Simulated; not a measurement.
MoSe₂ in space group P6_3/mmc (No. 194; Mo on 2c, Se on 4f), r²SCAN+D4 (plane waves, PAW). The conduction-band minimum lies on the K–Γ line, 45 % of the way from K, with 6 equivalent valleys. Second derivatives d²E/dk² of the lowest band at one valley (eV·Å²), along Cartesian directions:

```tsv
direction	d²E/dk²
[100]	10.89
[010]	13.62
[001]	13.75
[110]	14.64
[101]	12.32
[011]	13.69
```

Find the principal effective masses, the density-of-states mass and the conductivity mass.

Off-diagonal terms follow from H_xy = H[110] − (H_xx + H_yy)/2, and m*/mₑ = 7.620 eV·Å² over each eigenvalue: 0.51, 0.55, 0.80. One valley's DOS mass (m₁m₂m₃)^(1/3) = 0.61, conductivity mass 3/(Σ 1/mᵢ) = 0.60 mₑ.

What effective density of states Nc follows at 300 K for parabolic valleys?

Nc = 2.509e19 × 6 × (0.61)^(3/2) ≈ 7.2e19 cm⁻³.

With the computed static dielectric constant 13.1 (mean of the diagonal), estimate a hydrogenic donor's binding energy and radius.

E = 13.606 eV × 0.60/13.1² ≈ 48 meV; a = 0.529 Å × ε/m* ≈ 12 Å. Semilocal masses tend to be too small where the gap is.

Symmetry was held in the r²SCAN+D4 relaxation; of distortions, only those at the zone centre were tested. The run is not spin-polarised. Scalar-relativistic: spin–orbit coupling is off unless named, which matters more the heavier the elements.

Potentials: the later of the program's two PAW sets.
